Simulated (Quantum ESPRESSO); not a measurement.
Mg(BH₄)₂, space group P-3m1 (No. 164):

```yaml
crystal:
  lattice:
    - [4.27702, 0.00000, 0.00000]
    - [-2.13851, 3.70401, 0.00000]
    - [0.00000, 0.00000, 5.36588]
  atoms:
    - { symbol: Mg, position: [0.00000, 0.00000, 0.00000] }
    - { symbol: B, position: [0.66667, 0.33333, 0.79563] }
    - { symbol: B, position: [0.33333, 0.66667, 0.20437] }
    - { symbol: H, position: [0.35165, 0.17582, 0.70535] }
    - { symbol: H, position: [0.64835, 0.82418, 0.29465] }
    - { symbol: H, position: [0.82418, 0.17582, 0.70535] }
    - { symbol: H, position: [0.17582, 0.82418, 0.29465] }
    - { symbol: H, position: [0.82418, 0.64835, 0.70535] }
    - { symbol: H, position: [0.17582, 0.35165, 0.29465] }
    - { symbol: H, position: [0.66667, 0.33333, 0.02296] }
    - { symbol: H, position: [0.33333, 0.66667, 0.97704] }
```
The cell was made here from a computed Materials Project entry: H4 and its equivalents moved by 0.04 Å along (-0.77, -0.44, -0.46), space group kept. The parent is Mg(BH4)2 in P-3m1; whether this form has been observed was not checked. Stability against distortions was not tested.

```json
[
 {"site": "Mg", "Wyckoff letter": "a", "site symmetry": "-3m"},
 {"site": "B", "Wyckoff letter": "d", "site symmetry": "3m"},
 {"site": "H1", "Wyckoff letter": "i", "site symmetry": "m"},
 {"site": "H2", "Wyckoff letter": "d", "site symmetry": "3m"}
]
```

Cores are frozen. Against all-electron runs on small test molecules, this scheme's |Vzz| missed by +19 % on B, −3 to +1 % on H. Mg had no test against all-electron runs.

Q: Where does symmetry force the field gradient to vanish or to be axial, and what does a PBE PAW density (pw.x of a modified build of Quantum ESPRESSO, JTH datasets) with the all-electron reconstruction of Petrilli and co-workers give?

A: 
| site | by symmetry | Vzz (a.u.) | η_Q |
|---|---|---|---|
| Mg | axial, η = 0 (an axis of order 3 or more) | -0.073 | 0.00 |
| B | axial, η = 0 (an axis of order 3 or more) | -0.052 | 0.00 |
| H1 | η is free | 0.149 | 0.22 |
| H2 | axial, η = 0 (an axis of order 3 or more) | 0.171 | 0.00 |
